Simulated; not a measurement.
A run. Input:

Input:
```yaml
crystal:
  lattice:
    - [4.7660593449, 0.0, 0.0]
    - [-2.3830296725, 4.1275284687, 0.0]
    - [0.0, 0.0, 6.578804717]
  atoms:
    - { symbol: Si, position: [0.1599822979, 0.3199645958, 0.0] }
    - { symbol: Si, position: [0.8400177021, 0.1599822979, 0.6666666667] }
    - { symbol: Si, position: [0.6800354042, 0.8400177021, 0.3333333333] }
    - { symbol: Si, position: [0.8400177021, 0.6800354042, 0.0] }
    - { symbol: Si, position: [0.1599822979, 0.8400177021, 0.6666666667] }
    - { symbol: Si, position: [0.3199645958, 0.1599822979, 0.3333333333] }
    - { symbol: Nb, position: [0.5, 0.0, 0.0] }
    - { symbol: Nb, position: [0.5, 0.5, 0.6666666667] }
    - { symbol: Nb, position: [0.0, 0.5, 0.3333333333] }
kpoints:
  mp_grid: { grid: [10, 10, 6] }
basis: { xc_grid: 2 }
hamiltonian:
  xc: pbesol
  pseudopotentials: { kind: paw }
scf:
  occupations: { method: gaussian, width: 0.05 }
relax:
  f_tol: 0.002
  max_steps: 60
  cell: { stress_tol: 0.015 }
output: { eigenvalues: true }
```

Output (shortened):

```
Pseudopotential: Si, paw, valence charge 4
Pseudopotential: Nb, paw, valence charge 13
Functional definition: PBEsol
Crystal: 9 atoms, lattice volume = 129.419 Å³
Basis set: ecut = 420 eV, 2523 PW (Γ), exchange–correlation on 64×64×90 points (8 copies of the dense FFT grid, shifted against one another)
Bands: 41, of which v1, the nominal top of the filled ones, is band 32 counted from 1 (31 counted from 0)
Symmetry: 12 space group operations
Space group: P6422 (ITA 181), of the structure as read, at distance tolerance 5.1e-5 Å
k-points: 56 of 600 (time reversal used)
SCF iter   1: F=—  HF=-17221.257281 eV  |F-HF|=—  |Δ(HF+E_count)|=         —  Δρ=4.84e-3  dr2=1.97e-2  ethr=1.77e-3  ⟨swp⟩=6.9  Hψ=10709  notcnv=0  defer=11
preconditioner: auto → Kerker (q_TF=auto, 2.420 Å⁻¹)
SCF iter   2: F=—  HF=-17221.255275 eV  |F-HF|=—  |Δ(HF+E_count)|=   2.01e-3  Δρ=2.77e-3  dr2=6.19e-3  ethr=3.12e-5  ⟨swp⟩=1.2  Hψ=2760  notcnv=0  defer=55
SCF iter   3: F=—  HF=-17221.254601 eV  |F-HF|=—  |Δ(HF+E_count)|=   6.75e-4  Δρ=2.90e-4  dr2=1.58e-4  ethr=9.82e-6  ⟨swp⟩=2.7  Hψ=3215  notcnv=0  defer=55
SCF iter   4: F=—  HF=-17221.254568 eV  |F-HF|=—  |Δ(HF+E_count)|=   3.24e-5  Δρ=1.00e-4  dr2=1.16e-5  ethr=2.51e-7  ⟨swp⟩=2.3  Hψ=2994  notcnv=0  defer=55
SCF iter   5: F=—  HF=-17221.254651 eV  |F-HF|=—  |Δ(HF+E_count)|=   8.32e-5  Δρ=1.46e-5  dr2=2.66e-7  ethr=1.84e-8  ⟨swp⟩=2.0  Hψ=3150  notcnv=0  defer=55
SCF iter   6: F=-17221.254651 eV  HF=-17221.254651 eV  |F-HF|=4.45e-9  |Δ(HF+E_count)|=   4.76e-8  Δρ=2.40e-6  dr2=8.13e-9  ethr=1.59e-10  ⟨swp⟩=9.6  Hψ=9776  notcnv=0
SCF 1 converged in 6 iterations: F = -17221.254651 eV  dr2 = 8.13e-9
relax step   1: F+E_penalty+E_count = -17221.25465144 eV  Δ(F+E_penalty+E_count) = +0.000e0 eV  max|allowed force component| = 4.517e-2 eV/Å  Δτ_max = 0.0000 Å  P =  0.000 GPa  Ω = 129.419 Å³  (6 SCF iters, dr2 threshold 1.00e-7 eV, accepted)
Crystal: 9 atoms, lattice volume = 129.544 Å³
iter 1 solved again at ethr=2.29e-7 eV; its pass at ethr=3.10e-3 eV (dr2=1.44e-4 eV) is discarded
SCF iter   1: F=—  HF=-17221.255287 eV  |F-HF|=—  |Δ(HF+E_count)|=         —  Δρ=3.31e-4  dr2=1.65e-4  ethr=2.29e-7  ⟨swp⟩=2.2  Hψ=10335  notcnv=0
preconditioner: auto → Kerker (q_TF=auto, 2.419 Å⁻¹)
SCF iter   2: F=—  HF=-17221.255340 eV  |F-HF|=—  |Δ(HF+E_count)|=   5.22e-5  Δρ=1.85e-4  dr2=5.46e-5  ethr=2.29e-7  ⟨swp⟩=1.0  Hψ=2296  notcnv=0
SCF iter   3: F=—  HF=-17221.255323 eV  |F-HF|=—  |Δ(HF+E_count)|=   1.70e-5  Δρ=2.29e-5  dr2=1.25e-6  ethr=8.67e-8  ⟨swp⟩=2.3  Hψ=3160  notcnv=0
iter 4 did not close the SCF: its close was put off for the readings that it lacked (scf_convergence_deferred on its scf_iter line)
SCF iter   4: F=-17221.255322 eV  HF=-17221.255322 eV  |F-HF|=1.69e-8  |Δ(HF+E_count)|=   4.31e-7  Δρ=5.96e-6  dr2=3.74e-8  ethr=1.98e-9  ⟨swp⟩=2.0  Hψ=3240  notcnv=0
iter 5 did not close the SCF: its close was put off for the readings that it lacked (scf_convergence_deferred on its scf_iter line)
SCF iter   5: F=-17221.255322 eV  HF=-17221.255322 eV  |F-HF|=2.40e-10  |Δ(HF+E_count)|=   6.68e-9  Δρ=8.41e-7  dr2=7.30e-10  ethr=5.94e-11  ⟨swp⟩=2.1  Hψ=3263  notcnv=0
SCF iter   6: F=-17221.255322 eV  HF=-17221.255322 eV  |F-HF|=2.91e-11  |Δ(HF+E_count)|=  1.02e-10  Δρ=1.88e-7  dr2=4.33e-11  ethr=1.16e-12  ⟨swp⟩=1.2  Hψ=6711  notcnv=0
SCF 2 converged in 6 iterations: F = -17221.255322 eV  dr2 = 4.33e-11
relax step   2: F+E_penalty+E_count = -17221.25532211 eV  Δ(F+E_penalty+E_count) = -6.707e-4 eV  max|allowed force component| = 3.906e-3 eV/Å  Δτ_max = 0.0039 Å  P = -0.132 GPa  Ω = 129.544 Å³  energy of the carried Pulay correction = -2.579e-5 eV  (6 SCF …
Crystal: 9 atoms, lattice volume = 129.444 Å³
iter 1 solved again at ethr=4.44e-9 eV; its pass at ethr=3.10e-3 eV (dr2=2.80e-6 eV) is discarded
SCF iter   1: F=—  HF=-17221.255311 eV  |F-HF|=—  |Δ(HF+E_count)|=         —  Δρ=4.88e-5  dr2=3.66e-6  ethr=4.44e-9  ⟨swp⟩=2.9  Hψ=10218  notcnv=0
preconditioner: auto → Kerker (q_TF=auto, 2.420 Å⁻¹)
SCF iter   2: F=—  HF=-17221.255394 eV  |F-HF|=—  |Δ(HF+E_count)|=   8.26e-5  Δρ=2.83e-5  dr2=1.25e-6  ethr=4.44e-9  ⟨swp⟩=2.0  Hψ=3350  notcnv=0
iter 3 did not close the SCF: its close was put off for the readings that it lacked (scf_convergence_deferred on its scf_iter line)
SCF iter   3: F=-17221.255393 eV  HF=-17221.255393 eV  |F-HF|=6.29e-9  |Δ(HF+E_count)|=   3.97e-7  Δρ=2.72e-6  dr2=1.04e-8  ethr=1.99e-9  ⟨swp⟩=2.0  Hψ=3191  notcnv=0
iter 4 did not close the SCF: its close was put off for the readings that it lacked (scf_convergence_deferred on its scf_iter line)
SCF iter   4: F=-17221.255393 eV  HF=-17221.255393 eV  |F-HF|=5.82e-11  |Δ(HF+E_count)|=   2.64e-9  Δρ=4.45e-7  dr2=1.77e-10  ethr=1.66e-11  ⟨swp⟩=2.0  Hψ=3391  notcnv=0
iter 5 did not close the SCF: its close was put off for the readings that it lacked (scf_convergence_deferred on its scf_iter line)
SCF iter   5: F=-17221.255393 eV  HF=-17221.255393 eV  |F-HF|=7.28e-12  |Δ(HF+E_count)|=  2.18e-11  Δρ=1.24e-7  dr2=1.57e-11  ethr=1.00e-12  ⟨swp⟩=1.0  Hψ=2296  notcnv=0
SCF iter   6: F=-17221.255393 eV  HF=-17221.255393 eV  |F-HF|=3.64e-12  |Δ(HF+E_count)|=  7.28e-12  Δρ=1.94e-8  dr2=4.07e-13  ethr=1.00e-12  ⟨swp⟩=1.1  Hψ=4889  notcnv=0
SCF 3 converged in 6 iterations: F = -17221.255393 eV  dr2 = 4.07e-13
relax step   3: F+E_penalty+E_count = -17221.25539314 eV  Δ(F+E_penalty+E_count) = -7.103e-5 eV  max|allowed force component| = 2.331e-4 eV/Å  Δτ_max = 0.0002 Å  P = +0.006 GPa  Ω = 129.444 Å³  energy of the carried Pulay correction = -5.194e-6 eV  (6 SCF …
Crystal: 9 atoms, lattice volume = 129.444 Å³
iter 1 solved again at ethr=1.87e-7 eV; its pass at ethr=3.10e-3 eV (dr2=1.18e-4 eV) is discarded
SCF iter   1: F=—  HF=-17221.255315 eV  |F-HF|=—  |Δ(HF+E_count)|=         —  Δρ=9.46e-6  dr2=4.82e-9  ethr=1.87e-7  ⟨swp⟩=3.0  Hψ=15872  notcnv=0
preconditioner: auto → Kerker (q_TF=auto, 2.420 Å⁻¹)
SCF iter   2: F=—  HF=-17221.255400 eV  |F-HF|=—  |Δ(HF+E_count)|=   8.47e-5  Δρ=4.78e-6  dr2=1.11e-9  ethr=7.65e-12  ⟨swp⟩=3.0  Hψ=5150  notcnv=0
SCF iter   3: F=—  HF=-17221.255400 eV  |F-HF|=—  |Δ(HF+E_count)|=   3.06e-9  Δρ=2.25e-6  dr2=2.67e-10  ethr=1.77e-12  ⟨swp⟩=1.0  Hψ=2296  notcnv=0
iter 4 did not close the SCF: its close was put off for the readings that it lacked (scf_convergence_deferred on its scf_iter line)
SCF iter   4: F=-17221.255400 eV  HF=-17221.255400 eV  |F-HF|=7.28e-12  |Δ(HF+E_count)|=  8.73e-10  Δρ=6.51e-8  dr2=3.69e-12  ethr=1.00e-12  ⟨swp⟩=1.0  Hψ=2296  notcnv=0
iter 5 did not close the SCF: its close was put off for the readings that it lacked (scf_convergence_deferred on its scf_iter line)
SCF iter   5: F=-17221.255400 eV  HF=-17221.255400 eV  |F-HF|=0.00e0  |Δ(HF+E_count)|=    0.00e0  Δρ=3.07e-8  dr2=8.94e-13  ethr=1.00e-12  ⟨swp⟩=1.0  Hψ=2296  notcnv=0
iter 6 did not close the SCF: its close was put off for the readings that it lacked (scf_convergence_deferred on its scf_iter line)
SCF iter   6: F=-17221.255400 eV  HF=-17221.255400 eV  |F-HF|=0.00e0  |Δ(HF+E_count)|=  7.28e-12  Δρ=1.21e-8  dr2=1.08e-13  ethr=1.00e-12  ⟨swp⟩=1.0  Hψ=2296  notcnv=0
iter 7 did not close the SCF: its close was put off for the readings that it lacked (scf_convergence_deferred on its scf_iter line)
SCF iter   7: F=-17221.255400 eV  HF=-17221.255400 eV  |F-HF|=0.00e0  |Δ(HF+E_count)|=  7.28e-12  Δρ=4.46e-9  dr2=1.64e-14  ethr=1.00e-12  ⟨swp⟩=1.0  Hψ=2296  notcnv=0
SCF iter   8: F=-17221.255400 eV  HF=-17221.255400 eV  |F-HF|=3.64e-12  |Δ(HF+E_count)|=  3.64e-12  Δρ=1.39e-9  dr2=1.55e-15  ethr=1.00e-12  ⟨swp⟩=2.2  Hψ=6041  notcnv=0
SCF 4 converged in 8 iterations: F = -17221.255400 eV  dr2 = 1.55e-15
relax step   4: F+E_penalty+E_count = -17221.25539997 eV  Δ(F+E_penalty+E_count) = -6.827e-6 eV  max|allowed force component| = 2.382e-4 eV/Å  Δτ_max = 0.0000 Å  P = +0.007 GPa  Ω = 129.444 Å³  stress off target by 7.93e-3 GPa  SCF on the basis re-selected at …
basis re-selected at this cell: Δ(F+E_penalty+E_count) = -6.827e-6 eV, ΔP = +0.000 GPa vs the last step
the relaxation is at rest under the 12 symmetry operations that the run kept from its start: a minimum is not shown …
SCF converged after 8 iterations
Stability not checked: this state was not tested for a lower state beside it, because too few of the mixer's solves of this state at the end of the SCF gave a …
Free energy (F): -17221.255400 eV
Harris-Foulkes:  -17221.255400 eV  (|F-HF|=3.64e-12)
Internal energy: -17221.252170 eV  (E = F + TS)
E sigma→0 (E₀):  -17221.253785 eV
Entropy (-TS):   -0.003230 eV (-0.359 meV/atom)
Fermi energy:    14.657393 eV
--- Per-component energies (eV) ---
  E_band       = -134.124362
  E_kinetic    = 1447.584868
  E_local      = -2778.242545  (includes V_loc(G=0)·N_el)
  E_nonlocal   = 515.022047
  E_hartree    = 978.409494
  E_xc         = -864.380082
  E_vxc        = -935.486498  (∫ρ·V_xc dr)
  E_paw        = -12045.903226  (= ΣΔE_a)
  E_vpaw       = -339.821278  (= ΣTr[D̂ρ^β])
  E_aug_tail   = 0.000055  (compensation charges beyond the density's cutoff)
  E_ewald      = -4474.498272
  E_core_change = 0.755491  (= ΣΔE_core)
  E_smearing   = -0.003230  (= −TS)
  E_closure    = 0.000000  (closes the sum)
  Σ components = -17221.255400   (vs F -17221.255400, Δ=0.00e0)
  [band-id]    e_kinetic+e_local+e_nonlocal+2·e_hartree+e_vxc+e_vpaw+e_augmentation_tail = -134.124363   (vs E_band -134.124362, Δ=-1.08e-6)
--- Forces (eV/Å), atoms counted from 1 ---
  atom   1  Si     0.00000000     0.00023819     0.00000000
  atom   2  Si    -0.00020628     0.00011910     0.00000000
  atom   3  Si    -0.00020628    -0.00011910     0.00000000
  atom   4  Si     0.00000000    -0.00023819     0.00000000
  atom   5  Si     0.00020628    -0.00011910     0.00000000
  atom   6  Si     0.00020628     0.00011910     0.00000000
  atom   7  Nb     0.00000000     0.00000000     0.00000000
  atom   8  Nb     0.00000000     0.00000000     0.00000000
  atom   9  Nb     0.00000000     0.00000000     0.00000000
  max |Σ_I F_I| component: 4.91e-17 eV/Å
--- Stress (GPa, compression-positive) ---
        0.007927       0.000000       0.000000
        0.000000       0.007927       0.000000
        0.000000       0.000000       0.003723
  P = ⅓ Tr σ = 0.0065 GPa (0.065 kbar)
--- Band table (eV; the first three rows and the last of 56) ---
  k-point 0: bands = ["-39.8081", "-39.7681", "-39.7681", "-16.1098", "-16.1098", "-16.0993", "-16.0342", "-16.0342", "-15.9115", "-15.9022", "-15.8872", "-15.8872", "1.8399", "4.9590", "4.9590", "8.3887", "8.9725", "8.9725", "9.2252", "9.2252", "10.0899", …
  k-point 1: bands = ["-39.8065", "-39.7767", "-39.7610", "-16.1419", "-16.0935", "-16.0686", "-16.0411", "-16.0304", "-15.9139", "-15.9115", "-15.9112", "-15.8634", "1.9448", "4.1497", "5.7638", "8.4761", "8.6907", "9.0777", "9.3112", "9.5627", "10.0746", …
  k-point 2: bands = ["-39.8018", "-39.7859", "-39.7565", "-16.1621", "-16.0774", "-16.0465", "-16.0371", "-16.0224", "-15.9378", "-15.9256", "-15.9201", "-15.8468", "2.2534", "3.3937", "6.4990", "8.5075", "8.7218", "9.0021", "9.1178", "9.6396", "10.0175", …
  k-point 55: bands = ["-39.7940", "-39.7772", "-39.7721", "-16.1621", "-16.1343", "-16.1339", "-16.0121", "-15.9941", "-15.9459", "-15.8898", "-15.8888", "-15.8599", "4.4174", "4.4890", "5.1124", "6.1230", "6.2878", "7.6569", "9.6391", "9.7523", "10.2832", …
--- Relaxed structure (3 steps of the walk, 3 accepted, 1 SCFs on fresh bases) ---
  F+E_penalty+E_count = -17221.25539997 eV   max|allowed force component| = 2.382e-4 eV/Å   (the final SCF, on the basis selected at the relaxed cell)
  cell:  # Å, volume = 129.4438 Å³
    - [4.76916518254193, 2.8886401775333006e-11, 0.0]
    - [-2.3845825912959815, 4.130218202911118, 0.0]
    - [0.0, 0.0, 6.571522288837628]
  atoms:
    - { symbol: Si, position: [0.1594884677485022, 0.3189769354970044, 0.0] }
    - { symbol: Si, position: [0.8405115322514979, 0.15948846774850217, 0.6666666666666666] }
    - { symbol: Si, position: [0.6810230645029955, 0.840511532251498, 0.3333333333333333] }
    - { symbol: Si, position: [0.840511532251498, 0.6810230645029958, 0.0] }
    - { symbol: Si, position: [0.15948846774850228, 0.8405115322514979, 0.6666666666666666] }
    - { symbol: Si, position: [0.31897693549700434, 0.1594884677485022, 0.3333333333333333] }
    - { symbol: Nb, position: [0.5, 0.0, 0.0] }
    - { symbol: Nb, position: [0.5000000000000001, 0.5000000000000001, 0.6666666666666666] }
    - { symbol: Nb, position: [0.0, 0.5, 0.3333333333333333] }
```

Cost: around 100 core-seconds (rough) on shared cores.

Space group P6_422. The workflow started from an entry of the Crystallography Open Database (COD), which files this formula under 2 space groups. Its standing as an ambient phase is unchecked. The PBEsol relaxation kept the symmetry of its start; whether a distortion lowers the energy is not shown. The run is not spin-polarised. Scalar-relativistic: spin–orbit coupling is off unless named, which matters more the heavier the elements.

Potentials: the later of the program's two PAW sets.

The program is a plane-wave DFT code.
